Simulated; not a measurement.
The relaxed structure here is a generated cell of Ru: the first start was made by placing the elements on the sites of a structure type, and the end was not matched to a known phase here, so it may be hypothetical. Known forms of Ru include space group No. 194.

A relaxed structure of Ru. Space group I4/mmm (No. 139), AFLOW prototype A_tI2_139_a (A_a). Calculation: PBEsol (plane waves to 420 eV, PAW, scalar-relativistic).

```cif
data_Ru
_chemical_formula_sum 'Ru1'
_space_group_name_H-M_alt 'P 1'
_space_group_IT_number 1
_cell_length_a 2.63020
_cell_length_b 2.63020
_cell_length_c 2.63020
_cell_angle_alpha 105.381
_cell_angle_beta 105.381
_cell_angle_gamma 118.003
loop_
_space_group_symop_operation_xyz
  'x, y, z'
loop_
_atom_site_label
_atom_site_type_symbol
_atom_site_fract_x
_atom_site_fract_y
_atom_site_fract_z
_atom_site_occupancy
Ru1 Ru 0.50000 0.50000 0.00000 1
```

| Property | Value |
|---|---|
| Volume per atom | 13.77 Å³ |
| Band gap | no gap (metallic) |
| Density of states at the Fermi level | about 2.6 states/eV/atom (0.05 eV Fermi–Dirac broadening, 22×22×22 k-mesh) |
| Shortest distances | Ru–Ru 2.63 Å |
| k-mesh | 22×22×22 |

No spin polarisation in the result. A magnetic state may lie lower.

The run could not lose the symmetry of its start, so the end can be a saddle point.

It was reached from a disturbed copy of a Pm-3m (No. 221) cell (simple cubic type), against which it lies -0.64 eV/atom.
